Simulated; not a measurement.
An input:

Input:
```yaml
crystal:
  lattice:
    - [-2.8354484822, 2.8354484822, 2.8354484822]
    - [2.8354484822, -2.8354484822, 2.8354484822]
    - [2.8354484822, 2.8354484822, -2.8354484822]
  atoms:
    - { symbol: Rb, position: [0.0, 0.0, 0.0] }
kpoints:
  mp_grid: { grid: [10, 10, 10] }
basis: { xc_grid: 2 }
hamiltonian:
  xc: pbe
  pseudopotentials: { kind: paw }
scf:
  occupations: { method: gaussian, width: 0.1 }
relax:
  f_tol: 0.002
  max_steps: 60
  cell: { stress_tol: 0.004 }
output: { eigenvalues: true }
```

How many symmetry operations and irreducible k-points will the run report?

48 operations, 47 of 1000 k-points.

With a cutoff of 420 eV, how many plane waves at Γ?

1745.

It took about 8 core-seconds (a rough figure) on shared server cores.

Space group Im-3m (bcc (W type)). The PBE relaxation kept the symmetry of its start.

Potentials: the later of the program's two PAW sets.

The program is a plane-wave DFT code.
